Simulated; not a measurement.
W2NTe2:
```
CELL_PARAMETERS angstrom
      3.25206     0.00000     0.00000
     -1.62603     2.81636     0.00000
      0.00000     0.00000    39.00000
ATOMIC_POSITIONS crystal
  Te 0.00000 0.00000 0.41723
  W  0.66667 0.33333 0.46995
  N  0.00000 0.00000 0.50000
  W  0.33333 0.66667 0.53005
  Te 0.00000 0.00000 0.58277
```
Free-standing layer in the xy plane with vacuum along z and no interaction between images.

Relaxed with PBE.

Decompose the optical modes at Γ and say which are infrared and Raman allowed.

Point group -3m: 2A1g + 2A2u + 2Eg + 2Eu. Infrared: A2u, Eu. Raman: A1g, Eg.

Assign frequencies (DFPT, the unnamed program at the PBE level (PAW)).

Eg 34, A1g 91, Eg 112, Eu 120, A1g 147, A2u 181, Eu 248, A2u 425 cm⁻¹.

Space group P-3m1 (M2XT2 MXene (hcp sites)-type). The layer was typed in or built on a layer type; whether it exists free-standing was not checked. The cell was relaxed with PBE under the symmetry of its start; its stability against distortions is not shown here. The workflow began spin-polarised and lost its moments. As this level gives no gap, phonon frequencies hold no LO–TO term and depend on the k-mesh and smearing (Fermi–Dirac, 0.1 eV here). Spin–orbit coupling is left out wherever it is not named.

Potentials: the later of the program's two PAW sets.
